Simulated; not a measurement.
# 97Mo nuclear quadrupole resonance in MoH12PdN4O4

Cell: a computed structure from the Materials Project (it need not be an observed phase), taken as it stands.

Space group I4_1/amd:1 (No. 141); a = 7.5534, c = 15.7963 Å.

```
site  Wyckoff  site symmetry       x       y       z
  H1      16h            .m.  0.1959  0.0000  0.1825
  H9      32i              1  0.1685  0.1097  0.2741
  Mo       4a           -4m2  0.0000  0.5000  0.2500
  Pd       4b           -4m2  0.5000  0.0000  0.2500
   N      16h            .m.  0.2264  0.0000  0.2465
   O      16h            .m.  0.0000  0.3031  0.3143
```

One atom of each set is listed; the run and its k-mesh use a cell of 44 atoms with edges of 9.53, 9.53, 9.53 Å.

Computed with an electronic-structure code: DFT, r2SCAN, plane waves and PAW, scalar-relativistic, 500 eV cutoff, Γ-centred 4×4×4 k-points, Fermi–Dirac smearing 0.02 eV.

97Mo: I = 5/2, Q = 255.0 mb (year-2017 value). Static lattice, zero field.

(1) At which frequencies do the 97Mo NQR lines lie?

(2) And for ⁹⁵Mo (I = 5/2, Q = -22.00 mb) on Mo?

Results:

(1) For I = 5/2 and η = 0 the lines are 3|C_Q|/20 and twice that; η pulls their ratio below 2.

```csv
site,atoms,V_zz (10²¹ V/m²),C_Q (MHz),η,line frequencies (MHz)
Mo,2,2.53,15.6,0.00,"2.34, 4.67"
```

(2) C_Q scales with Q to -1.34 MHz, with lines at 0.202, 0.403 MHz.

An axis of threefold or higher order runs through Mo, so V_zz lies along it and η is zero.

At this cell the principal stresses reach 5 GPa in size with r2SCAN, which can matter for small gradients. The largest force is 1.3 eV/Å, so the atoms aren't at the calculated equilibrium and relaxing them would move these values. Without spin–orbit coupling (the program notes it for Mo) the gradients can shift by some per cent, and by up to a factor of two, as the program warns.

Hardware: 1 thread of Intel Xeon Platinum 8259CL CPU @ 2.50GHz (Skylake/Cascade Lake) (x86_64; 36 cores open to the job, memory cap 2.5 GiB, no GPU), a shared host with a load of 0.5 a core. Wall time 3.2 min, CPU time 3.2 min, peak memory 2.3 GiB.
